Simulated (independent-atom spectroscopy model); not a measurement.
# Simulated characterisation of EuSb₁₂Ru₄

Density 8.22 g/cm³ (from a DFT-relaxed cell); formula mass 2020 g/mol; mass fractions Eu 7.5 %, Sb 72.4 %, Ru 20.0 %.

**Electron mean free paths.** Calculated: TPP-2M for λ, Dirac partial waves of free atoms for elastic scattering, and the effective attenuation length L = λ(1 − 0.738 ω), ω being the single-scattering albedo. The TPP-2M gap parameter is set to 0, which shortens the paths if the solid is an insulator. Both formulas are extrapolated above 2 keV.

TPP-2M valence count per formula unit: 100; free-electron plasmon energy 18.4 eV.

```tsv
energy (eV)	inelastic λ (nm)	elastic (nm)	transport (nm)	albedo	attenuation length (nm)
152	0.592	0.423	1.11	0.349	0.440
300	0.849	0.506	1.52	0.358	0.624
358	0.948	0.546	1.72	0.356	0.699
500	1.18	0.632	2.16	0.353	0.875
1200	2.24	0.968	5.31	0.297	1.75
1400	2.52	1.05	6.36	0.284	1.99
5000	6.98	2.09	34.9	0.167	6.12
8000	10.3	2.79	70.1	0.128	9.35
```

**Photon attenuation.** Mixture-rule values, computed from tabulated elemental coefficients (Elam et al. 2002): photoabsorption, coherent and incoherent scattering.

```
hν (keV)  μ/ρ (cm²/g)  half-value layer (mm)  photo (%)  coherent (%)  incoherent (%)
    8.44        226.6                0.00372       98.6           1.4             0.0
      10        145.1                0.00581       98.1           1.9             0.0
      15        49.06                 0.0172       96.2           3.6             0.2
      20        22.63                 0.0373       94.1           5.5             0.4
      80        3.155                  0.267       91.7           4.7             3.6
   140.5       0.7418                   1.14       78.3           7.4            14.3
     272       0.1948                   4.33       45.4           8.3            46.2
     300       0.1682                   5.01       40.1           8.0            51.9
     410       0.1148                   7.35       25.4           6.4            68.2
     511      0.09331                   9.04       17.8           5.2            77.1
```

**X-ray fluorescence.** Simulated primary fluorescence of a thick homogeneous sample (Sherman equation, xraylib cascade cross sections); no secondary enhancement or detector response. Only a fixed set of main lines is modelled (Kα, Kβ; from Sc Lℓ, Lη, Lα, Lβ1-4,6,15, Lγ1-3; from Gd Mα and Mβ, which are rough), and Siegbahn partners within 80 eV are merged at their weighted mean. Lines under 1 keV or 0.3 % are left out.

Conditions: 59.54 keV photons, incidence 30°, take-off 60° from the surface.

| energy (keV) | assignment | relative intensity | depth (μm) |
| --- | --- | --- | --- |
| 3.604 | Sb Lα1,2 | 0.46 | 1.6 |
| 19.150 | Ru Kα2 | 7.7 | 28 |
| 19.279 | Ru Kα1 | 14.9 | 28 |
| 21.649 | Ru Kβ1,3 | 4.8 | 35 |
| 22.074 | Ru Kβ2 | 0.80 | 36 |
| 26.111 | Sb Kα2 | 52.8 | 34 |
| 26.359 | Sb Kα1 | 100.0 | 35 |
| 29.710 | Sb Kβ1,3 | 33.9 | 42 |
| 30.393 | Sb Kβ2 | 6.8 | 43 |
| 40.902 | Eu Kα2 | 10.2 | 36 |
| 41.542 | Eu Kα1 | 18.8 | 37 |
| 46.905 | Eu Kβ3 | 2.3 | 44 |
| 47.038 | Eu Kβ1 | 4.6 | 44 |
| 48.253 | Eu Kβ2 | 1.6 | 46 |

The depth is the 1/e sampling depth of each line in this geometry.
